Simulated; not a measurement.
ZnS in space group P3m1 (No. 156; Pearson symbol hP36) at seven volumes, the unnamed program at the r²SCAN level (PAW), shape and atoms relaxed at each. One row is withheld.

```csv
V (Å³/atom),P (GPa),gap on the k-mesh (eV)
17.808,9.09,3.16
18.395,5.56,3.01
18.982,2.55,2.86
19.569,0.00,2.72
20.156,-2.18,2.58
20.743,?,?
21.330,-5.61,2.33
```

Fit the shown pressures and predict the withheld one.

P = (3/2)B₀(x^(7/2) − x^(5/2))[1 + (3/4)(B′ − 4)(x − 1)] with x = (V₀/V)^(2/3). Least squares on the six rows gives V₀ = 19.569 Å³/atom, B₀ = 78.5 GPa, B′ = 4.35. At V = 20.743, x = 0.9619 and P = -4.03 GPa. The run itself gave -4.03 GPa.

Do the same for the gap.

A parabola in y = ln(V/V₀) gives E_g = 2.72 + (-4.6)y + (1)y² eV; at y = 0.0583 that is 2.45 eV. The run gave 2.45 eV.

The first step of the workflow began from a Materials Project structure, measured or hypothetical; the Crystallography Open Database files this formula in space group No. 156, but the cells were not matched. It is not the phase usual at ambient conditions (space group No. 186, 216). Symmetry was held in the r²SCAN relaxation; whether a distortion lowers the energy is not shown.

Potentials: the later of the program's two PAW sets.
